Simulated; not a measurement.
Starting cell, hypothetical Au (diamond):

```
CELL_PARAMETERS angstrom
      0.00000     6.02503     6.02503
      3.01252     3.01252     6.02503
      3.01252     3.01252     0.00000
ATOMIC_POSITIONS crystal
  Au 0.00000 0.75000 0.75000
  Au 0.50000 0.75000 0.75000
  Au 0.00000 0.50000 0.50000
  Au 0.50000 0.50000 0.50000
```

A phonon eigenvector at X = (0.5, 0.5, 0.0) is frozen into this cell: atom i moves by Q times the vector below, so Q is the largest atomic displacement, in Å. The cell is held. It is one choice among 2 degenerate patterns. (q is in reciprocal vectors of the primitive cell; the cell shown is doubled to hold the pattern.)

```csv
atom,x,y,z
Au3,0.000,0.000,1.000
Au4,0.000,0.000,-1.000
```

Atoms not listed stay in place.

Level of theory: PBEsol (plane waves to 420 eV, PAW, scalar-relativistic). k mesh 13×13×13 (Γ-centred), Fermi-Dirac smearing 0.05 eV. With partly filled bands, energies and forces of such displacements shift with the k mesh and the smearing. Au was placed on the diamond prototype; in this space group it isn't among the measured cells at hand, so it is a hypothetical phase, unless it forms under other conditions; the measured ambient cells at hand have space group No. 225. Au was relaxed with its symmetry unable to fall. Spin-orbit coupling is left out, though Au is heavy.

At one point of the scan the forces (eV/Å) are:

```csv
atom,Fx,Fy,Fz
Au1,0.000,0.000,0.000
Au2,0.000,0.000,0.000
Au3,0.000,0.000,-0.717
Au4,0.000,0.000,0.717
```

Question: Which point is it?
(A) Q = 0.060 Å
(B) Q = 0.180 Å
(C) Q = 0.150 Å
(D) Q = 0.090 Å

Answer: D, Q = 0.090 Å

(For displaced atoms, the force is minus the slope of the energy, and its curvature is a force constant, which sets phonon frequencies.)
